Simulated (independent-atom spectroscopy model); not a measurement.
Simulated for a thin specimen: atoms × partial cross section (first Born approximation, Dirac-Hartree-Slater continuum), single scattering, no white lines or giant resonances. Listed are K, p, d and f edges from 35 to 3200 eV; where a pair is split by more than 0.35 of the window only the lower edge is given, and overlap of windows is ignored. Conditions: 200 keV beam, collection semi-angle 50 mrad, window 50 eV.

Question: Which composition gives this spectrum?

```csv
edge (eV),relative intensity
83,100.0
137,22.6
412,3.2
532,4.2
644,1.5
2484,0.35
3066,0.096
```

In this model the signal per atom, relative to the largest, is 1.00 for the peak at 83, 0.0420 for the peak at 532.

A. PbO
B. Pb₂O
C. Pb₂O₃
D. PbO₂

Answer: A. Assignments: 83 Pb O3, 137 Pb N6,7, 412 Pb N5, 532 O K, 644 Pb N3, 2484 Pb M5, 3066 Pb M3. Intensity over signal per atom gives Pb 100.0/1.00 ≈ 100, O 4.2/0.0420 ≈ 100, in the ratio 1 : 1.
